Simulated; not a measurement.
**How far is this Al3Co2Ni from the hull?**

Theory: DFT PBE, scalar-relativistic, plane waves, PAW. Settings: cutoff 420 eV, Γ-centred meshes spaced at most about 0.3 Å⁻¹, and about 0.25 Å⁻¹ or finer for metals (2π included), Gaussian smearing. Spin is collinear in cells that carry moments; the others ran without spin or lost their moments.

Energies over the elements count from the elements' standard structures at the same level, with no fitted energy shifts.

Temperature and zero-point effects are left out. For metals, differences of a few meV/atom aren't resolved. Another magnetic order may lie lower.

The competitors are the elements and 19 reference phases of this chemical system (from databases or known types, among them Al2CoNi, Al2Ni3, Al3Co, Al3Ni, Al3Ni2, Al3Ni5, Al4Ni3, Al5Co2), relaxed at the same level; some compounds that the Crystallography Open Database lists (Al13Co4) aren't among them, so the margin is a lower bound.

The candidate was reached from: Ni/Co ordered on a cell of AlNi.

```xyz
6
Lattice="4.0632 0.0000 0.0000 -2.0316 3.5188 0.0000 0.0000 0.0000 4.9716" Properties=species:S:1:pos:R:3 pbc="T T T"
Al    0.0000    0.0000    0.0000
Al    2.0316    1.1729    1.6386
Al    0.0000    2.3459    3.3331
Co    2.0316    1.1729    4.1389
Co    0.0000    2.3459    0.8327
Ni    0.0000    0.0000    2.4858
```

**Question.** Is it stable, and against what?

**Answer.** Not stable. Its formation energy is -0.590 eV/atom. The lowest competing mixture at this composition is this:

| phase | space group | source | share of atoms | ΔE_f (eV/atom) |
| --- | --- | --- | --- | --- |
| AlCo | Pm-3m (No. 221) | Materials Project | 0.6667 | -0.592 |
| AlNi | P4/mmm (No. 123) | Materials Project | 0.3333 | -0.653 |

The mixture lies at -0.612 eV/atom, and the candidate lies at least 22 meV/atom above it. The candidate matches no cell in the subsets of the Crystallography Open Database and the Materials Project at hand. Checks: no imaginary mode on a 2×2×2 q mesh. It carries parallel moments up to 0.6 μB.
